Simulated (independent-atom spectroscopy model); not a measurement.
**X-ray reflectivity of La₂O₃ / Zr / BaTiO₃ / SnO₂ / Si**

Simulated: specular X-ray reflectivity by Parratt recursion with Névot-Croce roughness and Henke factors; no beam divergence or background; θ is the grazing angle of incidence, not 2θ. Photon energy 8047.8 eV; layers from the top.

```tsv
layer	density (g/cm³)	thickness (nm)	roughness of its top (nm)
La₂O₃	5.96	6.43	0.42
Zr	6.26	26.6	0.13
BaTiO₃	5.91	7.09	0.6
SnO₂	6.27	3.62	0.46
Si	2.33	substrate	0.69
```

```
θ (°)  log₁₀ R
 0.07    -0.03
 0.09    -0.03
 0.11    -0.04
 0.13    -0.05
 0.15    -0.06
 0.17    -0.07
 0.19    -0.08
 0.21    -0.10
 0.23    -0.11
 0.25    -0.13
 0.27    -0.16
 0.29    -0.19
 0.31    -0.25
 0.33    -0.37
 0.35    -0.81
 0.37    -0.97
 0.39    -1.43
 0.41    -1.31
 0.43    -1.51
 0.45    -1.90
 0.47    -1.53
 0.49    -1.56
 0.51    -2.10
 0.53    -2.10
 0.55    -1.70
 0.57    -1.75
 0.59    -2.20
 0.61    -2.49
 0.63    -2.04
 0.65    -1.96
 0.67    -2.23
 0.69    -2.72
 0.71    -2.49
 0.73    -2.26
 0.75    -2.37
 0.77    -2.81
 0.79    -3.00
 0.81    -2.62
 0.83    -2.54
 0.85    -2.81
```

The reflectivity stays below one half from 0.33° on. Away from its ends the grid shows 6 minima deeper than 0.02 in log₁₀ R, and log₁₀ R is -2.8 at 0.85°.
